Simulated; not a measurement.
Input file for the program:

Input:
```yaml
crystal:
  lattice:
    - [3.6902768806, 0.0, 0.0]
    - [-1.8451384403, 3.1958735256, 0.0]
    - [0.0, 0.0, 47.0]
  periodic: [true, true, false]
  atoms:
    - { symbol: As, position: [0.3333333333, 0.6666666667, 0.3917311557] }
    - { symbol: Ge, position: [0.6666666667, 0.3333333333, 0.416044383] }
    - { symbol: As, position: [0.6666666667, 0.3333333333, 0.4682405379] }
    - { symbol: Ta, position: [0.0, 0.0, 0.5] }
    - { symbol: As, position: [0.6666666667, 0.3333333333, 0.5317594621] }
    - { symbol: Ge, position: [0.6666666667, 0.3333333333, 0.583955617] }
    - { symbol: As, position: [0.3333333333, 0.6666666667, 0.6082688443] }
kpoints:
  mp_grid: { grid: [18, 18, 1] }
basis: { xc_grid: 2 }
hamiltonian:
  xc: pbe
  pseudopotentials: { kind: paw }
scf:
  occupations: { method: gaussian, width: 0.05 }
relax:
  f_tol: 0.005
  max_steps: 150
output:
  eigenvalues: true
  stress: true
  write_potential: true
  volumetric_format: []
```

Output (shortened):

```
WARN output.stress: scf.convergence.dr2_threshold = 2.5e-8 eV (the default of a walk held to its f_tol) is looser than the 7e-10 eV advised for a printed …
Pseudopotential: As, paw, valence charge 15
Pseudopotential: Ge, paw, valence charge 14
Pseudopotential: Ta, paw, valence charge 13
Functional definition: PBE
Crystal: 7 atoms, lattice volume = 554.302 Å³
Basis set: ecut = 420 eV, 10861 PW (Γ), exchange–correlation on 50×50×640 points (8 copies of the dense FFT grid, shifted against one another)
Bands: 61, of which v1, the nominal top of the filled ones, is band 51 counted from 1 (50 counted from 0)
Symmetry: 12 space group operations
Space group: P-6m2 (ITA 187), of the structure as read, at distance tolerance 8.2e-5 Å
k-points: 37 of 324 (time reversal used)
SCF iter   1: F=—  HF=-37947.224877 eV  |F-HF|=—  |Δ(HF+E_count)|=         —  Δρ=2.09e-3  dr2=5.20e-2  ethr=1.77e-3  ⟨swp⟩=11.2  Hψ=11276  notcnv=0  defer=17
preconditioner: auto → LDOS
SCF iter   2: F=—  HF=-37947.212836 eV  |F-HF|=—  |Δ(HF+E_count)|=   1.20e-2  Δρ=1.22e-3  dr2=2.52e-2  ethr=5.15e-5  ⟨swp⟩=3.9  Hψ=5540  notcnv=0  defer=141
SCF iter   3: F=—  HF=-37947.208340 eV  |F-HF|=—  |Δ(HF+E_count)|=   4.50e-3  Δρ=2.86e-4  dr2=1.75e-3  ethr=2.50e-5  ⟨swp⟩=2.8  Hψ=3063  notcnv=0  defer=141
SCF iter   4: F=—  HF=-37947.208269 eV  |F-HF|=—  |Δ(HF+E_count)|=   7.15e-5  Δρ=1.16e-4  dr2=2.82e-4  ethr=1.73e-6  ⟨swp⟩=3.1  Hψ=3425  notcnv=0  defer=141
SCF iter   5: F=—  HF=-37947.208377 eV  |F-HF|=—  |Δ(HF+E_count)|=   1.08e-4  Δρ=3.81e-5  dr2=6.41e-6  ethr=2.79e-7  ⟨swp⟩=3.0  Hψ=3237  notcnv=0  defer=141
SCF iter   6: F=—  HF=-37947.208383 eV  |F-HF|=—  |Δ(HF+E_count)|=   6.10e-6  Δρ=1.14e-5  dr2=8.92e-7  ethr=6.34e-9  ⟨swp⟩=3.4  Hψ=4738  notcnv=0  defer=141
iter 7 did not close the SCF: its close was put off until two iterations running show no level that it waits for move by more than its bar …
SCF iter   7: F=-37947.208383 eV  HF=-37947.208384 eV  |F-HF|=6.41e-8  |Δ(HF+E_count)|=   7.12e-7  Δρ=4.09e-6  dr2=1.09e-7  ethr=6.19e-10  ⟨swp⟩=26.5  Hψ=24553  notcnv=0
iter 8 did not close the SCF: its close was put off until two iterations running show no level that it waits for move by more than its bar …
SCF iter   8: F=-37947.208384 eV  HF=-37947.208383 eV  |F-HF|=3.42e-8  |Δ(HF+E_count)|=   1.29e-8  Δρ=1.68e-6  dr2=1.30e-8  ethr=1.08e-10  ⟨swp⟩=11.4  Hψ=17862  notcnv=0
SCF iter   9: F=-37947.208384 eV  HF=-37947.208384 eV  |F-HF|=7.89e-9  |Δ(HF+E_count)|=   3.10e-8  Δρ=5.60e-7  dr2=1.29e-9  ethr=1.28e-11  ⟨swp⟩=10.5  Hψ=16147  notcnv=0
SCF 1 converged in 9 iterations: F = -37947.208384 eV  dr2 = 1.29e-9
relax step   1: F+E_penalty+E_count = -37947.20838353 eV  Δ(F+E_penalty+E_count) = +0.000e0 eV  max|allowed force component| = 4.110e-1 eV/Å  Δτ_max = 0.0000 Å  (9 SCF iters, dr2 threshold 6.25e-7 eV, accepted)
Crystal: 7 atoms, lattice volume = 554.302 Å³
iter 1 solved again at ethr=1.00e-4 eV; its pass at ethr=3.10e-3 eV (dr2=1.01e-1 eV) is discarded
SCF iter   1: F=—  HF=-37947.213176 eV  |F-HF|=—  |Δ(HF+E_count)|=         —  Δρ=3.43e-3  dr2=9.45e-2  ethr=1.00e-4  ⟨swp⟩=2.8  Hψ=8011  notcnv=0  defer=139
preconditioner: auto → LDOS
SCF iter   2: F=—  HF=-37947.206315 eV  |F-HF|=—  |Δ(HF+E_count)|=   6.86e-3  Δρ=1.10e-3  dr2=8.18e-3  ethr=9.36e-5  ⟨swp⟩=2.9  Hψ=3230  notcnv=0  defer=139
SCF iter   3: F=—  HF=-37947.205515 eV  |F-HF|=—  |Δ(HF+E_count)|=   8.00e-4  Δρ=4.37e-4  dr2=5.66e-3  ethr=8.10e-6  ⟨swp⟩=3.1  Hψ=4033  notcnv=0  defer=139
SCF iter   4: F=—  HF=-37947.205068 eV  |F-HF|=—  |Δ(HF+E_count)|=   4.46e-4  Δρ=2.42e-4  dr2=1.30e-3  ethr=5.60e-6  ⟨swp⟩=2.5  Hψ=2771  notcnv=0  defer=144
SCF iter   5: F=—  HF=-37947.204898 eV  |F-HF|=—  |Δ(HF+E_count)|=   1.71e-4  Δρ=9.53e-5  dr2=2.41e-4  ethr=1.29e-6  ⟨swp⟩=3.0  Hψ=3104  notcnv=0  defer=144
SCF iter   6: F=—  HF=-37947.204874 eV  |F-HF|=—  |Δ(HF+E_count)|=   2.35e-5  Δρ=2.86e-5  dr2=1.13e-5  ethr=2.38e-7  ⟨swp⟩=3.0  Hψ=3300  notcnv=0  defer=144
SCF iter   7: F=-37947.204874 eV  HF=-37947.204874 eV  |F-HF|=4.04e-7  |Δ(HF+E_count)|=   4.07e-7  Δρ=8.91e-6  dr2=3.77e-7  ethr=1.05e-8  ⟨swp⟩=27.6  Hψ=28135  notcnv=0
SCF 2 converged in 7 iterations: F = -37947.204874 eV  dr2 = 3.77e-7
relax step   2: F+E_penalty+E_count = -37947.20487424 eV  Δ(F+E_penalty+E_count) = +3.509e-3 eV  max|allowed force component| = 4.474e-1 eV/Å  Δτ_max = 0.0981 Å  (7 SCF iters, dr2 threshold 1.06e-5 eV, rejected (line search))
Crystal: 7 atoms, lattice volume = 554.302 Å³
SCF iter   1: F=—  HF=-37947.229560 eV  |F-HF|=—  |Δ(HF+E_count)|=         —  Δρ=2.01e-3  dr2=2.66e-2  ethr=3.16e-4  ⟨swp⟩=5.1  Hψ=4740  notcnv=0  defer=144
preconditioner: auto → LDOS
SCF iter   2: F=—  HF=-37947.227482 eV  |F-HF|=—  |Δ(HF+E_count)|=   2.08e-3  Δρ=6.50e-4  dr2=4.29e-3  ethr=2.63e-5  ⟨swp⟩=3.0  Hψ=3746  notcnv=0  defer=144
SCF iter   3: F=—  HF=-37947.227005 eV  |F-HF|=—  |Δ(HF+E_count)|=   4.77e-4  Δρ=2.62e-4  dr2=1.88e-3  ethr=4.25e-6  ⟨swp⟩=3.0  Hψ=3800  notcnv=0  defer=144
SCF iter   4: F=—  HF=-37947.226786 eV  |F-HF|=—  |Δ(HF+E_count)|=   2.18e-4  Δρ=1.14e-4  dr2=3.02e-4  ethr=1.87e-6  ⟨swp⟩=2.9  Hψ=2924  notcnv=0  defer=144
SCF iter   5: F=—  HF=-37947.226749 eV  |F-HF|=—  |Δ(HF+E_count)|=   3.75e-5  Δρ=4.66e-5  dr2=5.25e-5  ethr=2.99e-7  ⟨swp⟩=2.9  Hψ=3061  notcnv=0  defer=144
SCF iter   6: F=—  HF=-37947.226898 eV  |F-HF|=—  |Δ(HF+E_count)|=   1.49e-4  Δρ=1.58e-5  dr2=3.46e-6  ethr=5.20e-8  ⟨swp⟩=3.0  Hψ=3295  notcnv=0  defer=144
SCF iter   7: F=—  HF=-37947.226898 eV  |F-HF|=—  |Δ(HF+E_count)|=   1.39e-7  Δρ=4.77e-6  dr2=1.24e-7  ethr=3.43e-9  ⟨swp⟩=3.1  Hψ=3487  notcnv=0  defer=144
SCF iter   8: F=-37947.226898 eV  HF=-37947.226898 eV  |F-HF|=5.64e-8  |Δ(HF+E_count)|=   2.27e-7  Δρ=1.42e-6  dr2=1.08e-8  ethr=9.90e-11  ⟨swp⟩=24.4  Hψ=22131  notcnv=0
SCF 3 converged in 8 iterations: F = -37947.226898 eV  dr2 = 1.08e-8
relax step   3: F+E_penalty+E_count = -37947.22689827 eV  Δ(F+E_penalty+E_count) = -1.851e-2 eV  max|allowed force component| = 2.818e-2 eV/Å  Δτ_max = 0.0472 Å  (8 SCF iters, accepted)
Crystal: 7 atoms, lattice volume = 554.302 Å³
SCF iter   1: F=—  HF=-37947.226801 eV  |F-HF|=—  |Δ(HF+E_count)|=         —  Δρ=4.45e-5  dr2=2.82e-5  ethr=9.16e-8  ⟨swp⟩=2.5  Hψ=3570  notcnv=0  defer=12
preconditioner: auto → LDOS
SCF iter   2: F=—  HF=-37947.226950 eV  |F-HF|=—  |Δ(HF+E_count)|=   1.49e-4  Δρ=2.43e-5  dr2=9.32e-6  ethr=2.80e-8  ⟨swp⟩=3.0  Hψ=3415  notcnv=0  defer=13
SCF iter   3: F=—  HF=-37947.226951 eV  |F-HF|=—  |Δ(HF+E_count)|=   7.68e-7  Δρ=7.55e-6  dr2=1.36e-6  ethr=9.23e-9  ⟨swp⟩=3.0  Hψ=3107  notcnv=0  defer=13
SCF iter   4: F=—  HF=-37947.226951 eV  |F-HF|=—  |Δ(HF+E_count)|=   1.15e-8  Δρ=2.75e-6  dr2=1.48e-7  ethr=1.35e-9  ⟨swp⟩=3.0  Hψ=3163  notcnv=0  defer=13
SCF iter   5: F=-37947.226951 eV  HF=-37947.226951 eV  |F-HF|=1.97e-8  |Δ(HF+E_count)|=   5.35e-8  Δρ=1.20e-6  dr2=1.70e-8  ethr=4.92e-11  ⟨swp⟩=19.0  Hψ=20830  notcnv=0
SCF 4 converged in 5 iterations: F = -37947.226951 eV  dr2 = 1.70e-8
relax step   4: F+E_penalty+E_count = -37947.22695086 eV  Δ(F+E_penalty+E_count) = -5.259e-5 eV  max|allowed force component| = 4.480e-3 eV/Å  Δτ_max = 0.0011 Å  (5 SCF iters, accepted)
the relaxation is at rest under the 12 symmetry operations that the run kept from its start: a minimum is not shown …
SCF converged after 5 iterations
Stability not checked: this state was not tested for a lower state beside it, because too few of the mixer's solves of this state at the end of the SCF gave a …
Free energy (F): -37947.226951 eV
Harris-Foulkes:  -37947.226951 eV  (|F-HF|=1.97e-8)
Internal energy: -37947.223186 eV  (E = F + TS)
E sigma→0 (E₀):  -37947.225068 eV
Entropy (-TS):   -0.003765 eV (-0.538 meV/atom)
Fermi energy:    -4.803185 eV
--- Per-component energies (eV) ---
  E_band       = -2898.823934
  E_kinetic    = 1001.183995
  E_local      = -606156.915892  (includes V_loc(G=0)·N_el)
  E_nonlocal   = -1830.280224
  E_hartree    = 302274.081024
  E_xc         = -686.222666
  E_vxc        = -649.906430  (∫ρ·V_xc dr)
  E_paw        = -19777.452648  (= ΣΔE_a)
  E_vpaw       = 188.931452  (= ΣTr[D̂ρ^β])
  E_aug_tail   = 0.000714  (compensation charges beyond the density's cutoff)
  E_ewald      = 287228.382512
  E_smearing   = -0.003765  (= −TS)
  E_closure    = 0.000000  (closes the sum)
  Σ components = -37947.226951   (vs F -37947.226951, Δ=0.00e0)
  [band-id]    e_kinetic+e_local+e_nonlocal+2·e_hartree+e_vxc+e_vpaw+e_augmentation_tail = -2898.824338   (vs E_band -2898.823934, Δ=-4.04e-4)
--- Forces (eV/Å), atoms counted from 1 ---
  atom   1  As     0.00000000     0.00000000     0.00048618
  atom   2  Ge     0.00000000     0.00000000     0.00448013
  atom   3  As     0.00000000     0.00000000    -0.00404905
  atom   4  Ta     0.00000000     0.00000000     0.00000000
  atom   5  As     0.00000000     0.00000000     0.00404905
  atom   6  Ge     0.00000000     0.00000000    -0.00448013
  atom   7  As     0.00000000     0.00000000    -0.00048618
  max |Σ_I F_I| component: 9.83e-17 eV/Å
--- 2D stress c σ (N/m, compression-positive) ---
        4.406599       0.000000       0.000000
        0.000000       4.406599       0.000000
        0.000000       0.000000       0.000000
  P = ½ c Tr σ = 4.4066 N/m
--- Band table (eV; the first three rows and the last of 37) ---
  k-point 0: bands = ["-72.7577", "-40.1550", "-40.1550", "-40.1550", "-40.1550", "-40.1164", "-40.1164", "-40.1164", "-40.1164", "-40.1028", "-40.1028", "-39.8796", "-39.8796", "-39.8664", "-39.8544", "-39.8280", "-39.8280", "-39.7652", "-39.7652", …
  k-point 1: bands = ["-72.7576", "-40.1550", "-40.1550", "-40.1549", "-40.1549", "-40.1164", "-40.1164", "-40.1164", "-40.1164", "-40.1028", "-40.1028", "-39.8800", "-39.8790", "-39.8661", "-39.8544", "-39.8288", "-39.8280", "-39.7649", "-39.7647", …
  k-point 2: bands = ["-72.7573", "-40.1550", "-40.1550", "-40.1546", "-40.1546", "-40.1165", "-40.1165", "-40.1164", "-40.1164", "-40.1026", "-40.1026", "-39.8812", "-39.8775", "-39.8652", "-39.8545", "-39.8311", "-39.8280", "-39.7640", "-39.7633", …
  k-point 36: bands = ["-72.7542", "-40.1531", "-40.1531", "-40.1525", "-40.1525", "-40.1171", "-40.1171", "-40.1171", "-40.1171", "-40.1004", "-40.1004", "-39.9057", "-39.8676", "-39.8673", "-39.8474", "-39.8332", "-39.8291", "-39.7606", "-39.7470", …
  ° read free of the cell's end (the report's vacuum.weakly_bound_levels)
--- Relaxed structure (4 steps of the walk, 3 accepted, 0 SCFs on fresh bases) ---
  F+E_penalty+E_count = -37947.22695086 eV   max|allowed force component| = 4.480e-3 eV/Å
  cell:  # Å, volume = 554.3019 Å³
    - [3.6902768806011585, 0.0, 0.0]
    - [-1.8451384403005793, 3.195873525598997, 0.0]
    - [0.0, 0.0, 47.0]
  atoms:
    - { symbol: As, position: [0.33333333333333326, 0.6666666666666666, 0.3907386498157812] }
    - { symbol: Ge, position: [0.6666666666666666, 0.33333333333333326, 0.41563798520282697] }
    - { symbol: As, position: [0.6666666666666666, 0.33333333333333326, 0.46763172709039535] }
    - { symbol: Ta, position: [-5.286776307823466e-17, -4.758098676895717e-17, 0.5] }
    - { symbol: As, position: [0.6666666666666666, 0.33333333333333326, 0.5323682729096046] }
    - { symbol: Ge, position: [0.6666666666666666, 0.33333333333333326, 0.584362014797173] }
    - { symbol: As, position: [0.33333333333333326, 0.6666666666666666, 0.6092613501842187] }
```

Cost: roughly 8 core-minutes on shared cores.

This run is a variant of the relaxed cell: strain -2 % along x, -2 % along y, atoms relaxed.

The layer was typed in or built on a layer type; whether it exists free-standing was not checked. The strained cell keeps its size and symmetry.

Potentials: the later of the program's two PAW sets.

The program is a plane-wave DFT code.
